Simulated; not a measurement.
Sb (A7 type, space group R-3m)

```
Sb
1.0
    2.13432     1.23225     3.57233
   -2.13432     1.23225     3.57233
    0.00000    -2.46450     3.57233
Sb
2
Direct
  0.23892   0.23892   0.23892
  0.76108   0.76108   0.76108
```

Scan: atom 2 (Sb, nearest neighbour Sb at 2.911 Å; its periodic images, 4.3 Å or more away, move with it) is displaced along Cartesian [110], direction (0.707, 0.707, 0.000) in Cartesian axes, by s. The other atoms stay.

All values below come from PBEsol-D3(BJ) (plane waves to 420 eV, PAW, scalar-relativistic). k mesh 11×11×11 (Γ-centred), Fermi-Dirac smearing 0.05 eV. E stands for the smeared free energy. With partly filled bands, energies and forces of such displacements shift with the k mesh and the smearing. Sb was relaxed with its symmetry unable to fall. Spin-orbit coupling is left out, though Sb is heavy. The PAW data are the program's earlier set. The zero of ΔE is the undisplaced structure. The last digit holds for this mesh only.

```
s (Å)   ΔE (meV/cell)
------  -------------
-0.580          723.2
-0.464          381.4
-0.348          171.1
-0.232           59.0
-0.116           11.3
0.000             0.0
0.116             8.1
0.232            38.1
0.348           113.3
0.464           255.1
0.580        withheld
```

Problem. Fit a polynomial form (powers 2, 3, 4) to the given rows and predict ΔE at s = 0.580.

Solution. Least squares on the 10 given rows: ΔE = (840.6)·s² + (-616.2)·s³ + (2858)·s⁴, in meV/cell with s in Å; root-mean-square residual 3.97 meV/cell. At 0.580 the fit gives 486.0 meV/cell; the calculation gives 474.4 meV/cell, so the extrapolation is off by 11.6 (+2.4 %). The quadratic term alone would give 282.8 meV/cell.

(A displaced cell: forces are minus the slopes of the energy, force constants its curvatures, and phonons follow from these.)
